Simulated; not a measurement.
An input:

Input:
```yaml
crystal:
  lattice:
    - [2.1149581623, 1.2210716644, 9.5283197947]
    - [-2.1149581623, 1.2210716644, 9.5283197947]
    - [0.0, -2.4421433287, 9.5283197947]
  atoms:
    - { symbol: Bi, position: [0.5966385708, 0.5966385708, 0.5966385708] }
    - { symbol: Bi, position: [0.408265947, 0.408265947, 0.408265947] }
    - { symbol: Te, position: [0.0050164765, 0.0050164765, 0.0050164765] }
    - { symbol: Te, position: [0.2019710436, 0.2019710436, 0.2019710436] }
    - { symbol: S, position: [0.7881179621, 0.7881179621, 0.7881179621] }
kpoints:
  mp_grid: { grid: [8, 8, 8] }
basis: { xc_grid: 2 }
hamiltonian:
  xc: lda
  pseudopotentials: { kind: paw }
scf:
  occupations: { method: gaussian, width: 0.01 }
relax:
  f_tol: 0.002
  max_steps: 60
  cell: { stress_tol: 0.008 }
output: { eigenvalues: true }
```

How many symmetry operations and irreducible k-points will the run report?

6 operations, 65 of 512 k-points.

With a cutoff of 420 eV, how many plane waves at Γ?

2881.

It took very roughly 2.8 core-minutes on shared server cores.

Space group R3m. The workflow started from a Materials Project entry (that database holds measured and hypothetical structures alike); the Crystallography Open Database copy checked does not list it. COD files the formula under space group No. 166. Whether it is the stable phase at ambient conditions was not checked. Symmetry was held in the LDA relaxation; its stability against distortions is not shown here. A crystal of weakly bound layers computed without a dispersion correction: the cell and the soft elastic constants depend strongly on that. Scalar-relativistic: spin–orbit coupling is off unless named, which matters more the heavier the elements.

Potentials: the later of the program's two PAW sets.

The program is a plane-wave DFT code.
